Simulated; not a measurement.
## Trial inputs on Ca

All trials start from this input:

```yaml
crystal:
  lattice:
    - [0.0, 2.7884079385, 2.7884079385]
    - [2.7884079385, 0.0, 2.7884079385]
    - [2.7884079385, 2.7884079385, 0.0]
  atoms:
    - { symbol: Ca, position: [0.0, 0.0, 0.0] }
basis:
  ecutwfc: 420
kpoints:
  mp_grid: { grid: [8, 8, 8] }
hamiltonian:
  xc: pbe
scf:
  occupations: { method: gaussian, width: 0.1 }
output:
  forces: true
  stress: true
  eigenvalues: true
```

Command:

```bash
dft run input.yaml --threads 1 --pin off --max-ram 1331MiB --backend cpu --events-out ev --progress --plain --runs-dir out
```

The run converges in 6 SCF iterations on 29 irreducible k-points: pressure -0.47 GPa, no gap.

These settings were drawn at random to show what each does; none of the numbers is a converged property of the crystal. Each trial's input is given as a difference from the reference's; energies are extrapolated to zero smearing where there is one, and pressure is positive in compression. Charged cells sit in a uniform background, and their pressures hang on that convention.

Trial 1:

```diff
 hamiltonian:
-  xc: pbe
+  xc: revpbe
 scf:
-  occupations: { method: gaussian, width: 0.1 }
+  occupations: { method: cold, width: 0.038 }
+  mixing: { algorithm: msr1, ndim: 4, preconditioner: kerker }
+  max_iter: 79
```

The run converges in 5 SCF iterations on 29 irreducible k-points: pressure 0.15 GPa, no gap.

Trial 2 (the one atom moved, which only shifts the crystal as a whole):

```diff
 crystal:
   atoms:
-    - { symbol: Ca, position: [0.0, 0.0, 0.0] }
+    - { symbol: Ca, position: [-0.0040793489, 0.0100460751, -0.0031827636], spin: 5.0 }
 kpoints:
-  mp_grid: { grid: [8, 8, 8] }
+  mp_grid: { grid: [4, 4, 4], shift: [0, 0, 0.5] }
 scf:
+  lower_state_search: "off"
+  n_extra_bands: 8
 output:
+  populations: true
+magnetization:
+  spin_polarized: true
+  magnetic_field: [0, 0, 10]
```

The program refuses the input:

```text
Error: inconsistent input (magnetization.magnetic_field, magnetization.spin_polarized): is a list, and a spin_polarized run has one axis for its moments and the field — type the one component along it in T, or set noncollinear: true in place of spin_polarized: true
```

Next try, with these keys changed back:

```diff
 crystal:
   atoms:
-    - { symbol: Ca, position: [-0.0040793489, 0.0100460751, -0.0031827636], spin: 5.0 }
+    - { symbol: Ca, position: [-0.0040793489, 0.0100460751, -0.0031827636] }
 scf:
-  lower_state_search: "off"
 output:
-  populations: true
-magnetization:
-  spin_polarized: true
-  magnetic_field: [0, 0, 10]
```

The run converges in 6 SCF iterations on 10 irreducible k-points: energy 8.24 meV per atom above the reference, pressure -0.57 GPa. It warns that the mesh lowers the symmetry.

Trial 3 (the one atom moved, which only shifts the crystal as a whole):

```diff
 crystal:
   atoms:
-    - { symbol: Ca, position: [0.0, 0.0, 0.0] }
+    - { symbol: Ca, position: [0.611, 0.107, 0.338] }
 kpoints:
-  mp_grid: { grid: [8, 8, 8] }
+  mp_grid: { grid: [2, 2, 2], shift: [0.25, 0.25, 0.25] }
 hamiltonian:
+  dispersion: d4
 output:
-  eigenvalues: true
+  eigenvalues: false
```

The run converges in 6 SCF iterations on 4 irreducible k-points: pressure -2.02 GPa. It warns that the mesh lowers the symmetry.

Trial 4:

```diff
 basis:
-  ecutwfc: 420
+  ecutwfc: 630
+  ecutrho_ratio: 3
 kpoints:
-  mp_grid: { grid: [8, 8, 8] }
+  mp_grid: { grid: [1, 1, 1], shift: [0.25, 0.25, 0.25] }
+  band_path: { path: [[0, 0, 0], [0.5, 0, 0], [0.5, 0.5, 0.5]], npoints: 8 }
 hamiltonian:
+  pseudopotentials: { kind: nc }
 scf:
-  occupations: { method: gaussian, width: 0.1 }
+  occupations: { method: methfessel_paxton, width: 0.072 }
+  eigensolver: { kind: davidson, full_accuracy: true }
+  self_checks: high
+  max_iter: 76
+accuracy: medium
```

The run converges in 5 SCF iterations on 1 irreducible k-point: pressure -3.71 GPa, gap on the sampled k-points 4.25 eV (the reference is a metal, so it comes from the sampling or the changed settings). It warns that the cutoff lies under the recommended one, 925 eV for these potentials.

Trial 5:

```diff
+total_charge: 0.1
 basis:
-  ecutwfc: 420
+  ecutwfc: "32 Ry"
 hamiltonian:
-  xc: pbe
+  xc: blyp
+  dispersion: d3bj
+magnetization:
+  spin_polarized: true
+  initial_magnetization: 5.0
+  spin_locking: { lock_magnetization: hard }
```

The run converges in 8 SCF iterations on 29 irreducible k-points: pressure -6.65 GPa (with the neutralising background of the charged cell), no gap, cell moment 5.00 μB. It warns that the SCF threshold is loose for the stress.

Trial 6:

```diff
 basis:
-  ecutwfc: 420
+  ecutwfc: 500
 hamiltonian:
-  xc: pbe
+  xc: r2scan
 output:
+  optics: { e_range: [0, 10], sigma: 0.2 }
```

The run converges in 7 SCF iterations on 29 irreducible k-points: pressure -0.07 GPa, no gap. It warns that optics were asked on partly filled bands.

Trial 7:

```diff
 basis:
+  ecutrho_ratio: 2
 scf:
+  n_extra_bands: 3
+  max_iter: 54
```

The run converges in 6 SCF iterations on 29 irreducible k-points: energy 0.14 meV per atom above the reference, pressure -0.47 GPa, no gap. It warns that the density cutoff lies under the recommended one.

Trial 8:

```diff
 basis:
-  ecutwfc: 420
+  ecutwfc: "19 Ha"
 hamiltonian:
-  xc: pbe
+  xc: rpbe
 scf:
-  occupations: { method: gaussian, width: 0.1 }
+  occupations: { method: tetrahedron_uncorrected }
+  lower_state_search: standard
+  eigensolver: { mixed_precision: false }
+  max_iter: 68
```

The run converges in 6 SCF iterations on 29 irreducible k-points: pressure 0.19 GPa, no gap. It warns that the printed bands weren't solved further after the SCF.

Wall times, where recorded: PBE+D4 single point, 0.68 s; revPBE single point, 1.4 s; PBE single point (4 runs), 1.2 to 1.7 s each; RPBE single point, 1.7 s; BLYP+D3(BJ) single point, 4 s; r2SCAN single point, 36 s. They ran on one thread (processor not recorded). Each time covers all that its run computed. The program was a development build.
